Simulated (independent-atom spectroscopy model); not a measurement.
# X-ray reflectivity of NiO / LiNbO₃ / InP

Calculated: specular X-ray reflectivity by Parratt recursion with Névot-Croce roughness and Henke factors; no beam divergence or background; θ is the grazing angle of incidence, not 2θ. Photon energy 8047.8 eV; layers from the top.

```
 layer  density (g/cm³)  thickness (nm)  roughness of its top (nm)
   NiO             6.28            23.8                       0.66
LiNbO₃             4.02             6.3                       0.48
   InP             4.81       substrate                       0.89
```

(θ (°), log₁₀ R): (0.080, 0.00), (0.110, -0.01), (0.140, -0.01), (0.170, -0.01), (0.200, -0.01), (0.230, -0.01), (0.260, -0.02), (0.290, -0.03), (0.320, -0.06), (0.350, -0.21), (0.380, -1.03), (0.410, -1.13), (0.440, -1.00), (0.470, -1.40), (0.500, -2.24), (0.530, -1.85), (0.560, -1.66), (0.590, -1.84), (0.620, -2.32), (0.650, -2.72), (0.680, -2.45), (0.710, -2.32), (0.740, -2.41), (0.770, -2.67), (0.800, -3.04), (0.830, -3.18), (0.860, -2.97), (0.890, -2.84), (0.920, -2.90), (0.950, -3.19), (0.980, -3.71), (1.010, -3.70), (1.040, -3.33), (1.070, -3.22), (1.100, -3.35), (1.130, -3.77), (1.160, -4.39), (1.190, -3.99), (1.220, -3.68), (1.250, -3.65), (1.280, -3.85), (1.310, -4.30), (1.340, -4.75), (1.370, -4.38), (1.400, -4.13), (1.430, -4.10), (1.460, -4.26), (1.490, -4.66), (1.520, -5.22), (1.550, -4.89)

The reflectivity stays below one half from 0.38° on. Away from its ends the grid shows 8 minima deeper than 0.02 in log₁₀ R, and log₁₀ R is -4.9 at 1.55°.
